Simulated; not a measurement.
ZnO:
Space group Fm-3m (No. 225); a = 4.2675 Å, b = 4.2675 Å, c = 4.2675 Å, α = 90.00°, β = 90.00°, γ = 90.00°

| atom | site | symmetry | x | y | z |
|---|---|---|---|---|---|
| O | 4a | m-3m | 0.0000 | 0.0000 | 0.0000 |
| Zn | 4b | m-3m | 0.5000 | 0.5000 | 0.5000 |
(The calculation used a cell of 2 atoms; values per cell refer to that cell.)

Relaxed with r²SCAN.

Question: Which orbitals make up the states near the band edges in r²SCAN in a plane-wave PAW code?

Answer: Top 1 eV of the valence band: O 2p 76 %, Zn 3d 21 %. Bottom 1 eV of the conduction band: Zn 4s 56 %, O 2s 30 %, O 2p 13 %. Projections are on Löwdin-orthogonalised atomic valence shells; empty p or d shells of many metals are not among them.

Question: Tabulate the density of states.

Answer: States/eV per cell of 2 atoms, in 0.25 eV bins, energy from the valence-band maximum.

```
E (eV)  total  Zn 3d  O 2p  Zn 4s
------  -----  -----  ----  -----
-7.56    0.00   0.00  0.00   0.00
-7.31    0.22   0.07  0.11   0.04
-7.06    0.50   0.17  0.24   0.09
-6.81    0.91   0.35  0.42   0.14
-6.56    1.70   0.72  0.75   0.21
-6.31    1.96   0.89  0.87   0.19
-6.06    1.40   0.70  0.59   0.08
-5.81    6.38   4.36  1.92   0.03
-5.56    5.65   4.37  1.23   0.01
-5.31    3.24   2.81  0.41   0.01
-5.06    1.69   1.53  0.15   0.00
-4.81    3.44   3.35  0.09   0.00
-4.56   11.93  11.74  0.13   0.00
-4.31    0.96   0.90  0.03   0.00
-4.06    0.30   0.23  0.06   0.00
-3.81    1.34   0.84  0.41   0.07
-3.56    3.95   2.29  1.25   0.32
-3.31    1.65   0.78  0.62   0.16
-3.06    1.28   0.42  0.71   0.09
-2.81    1.17   0.30  0.77   0.05
-2.56    1.06   0.25  0.74   0.03
-2.31    1.13   0.25  0.82   0.02
-2.06    1.32   0.28  0.96   0.03
-1.81    1.49   0.30  1.11   0.03
-1.56    1.64   0.30  1.28   0.02
-1.31    1.54   0.29  1.19   0.02
-1.06    1.40   0.28  1.07   0.01
-0.81    1.35   0.28  1.03   0.01
-0.56    1.36   0.29  1.04   0.00
-0.31    1.35   0.29  1.04   0.00
-0.06    0.67   0.15  0.52   0.00
0.19     0.00   0.00  0.00   0.00
0.44     0.00   0.00  0.00   0.00
0.69     0.00   0.00  0.00   0.00
0.94     0.00   0.00  0.00   0.00
1.19     0.00   0.00  0.00   0.00
1.44     0.00   0.00  0.00   0.00
1.69     0.00   0.00  0.00   0.00
1.94     0.01   0.00  0.00   0.01
2.19     0.01   0.00  0.00   0.01
2.44     0.02   0.00  0.00   0.01
2.69     0.03   0.00  0.01   0.01
2.94     0.03   0.00  0.01   0.02
3.19     0.04   0.00  0.01   0.02
3.44     0.05   0.00  0.01   0.03
3.69     0.06   0.00  0.02   0.03
3.94     0.07   0.00  0.02   0.04
4.19     0.08   0.00  0.02   0.04
4.44     0.10   0.00  0.03   0.05
4.69     0.11   0.00  0.03   0.06
4.94     0.13   0.00  0.04   0.07
5.19     0.19   0.00  0.04   0.12
5.44     0.28   0.00  0.05   0.18
5.69     0.36   0.00  0.07   0.24
5.94     0.50   0.00  0.09   0.32
6.19     0.63   0.00  0.11   0.39
6.44     0.67   0.00  0.11   0.38
```

This is a known high-pressure phase of the composition, computed here at zero pressure and temperature. Symmetry was held in the r²SCAN relaxation; of distortions, only those at the zone centre were tested. The volume moved by 16 % from the start of the relaxation.

Potentials: the later of the program's two PAW sets.
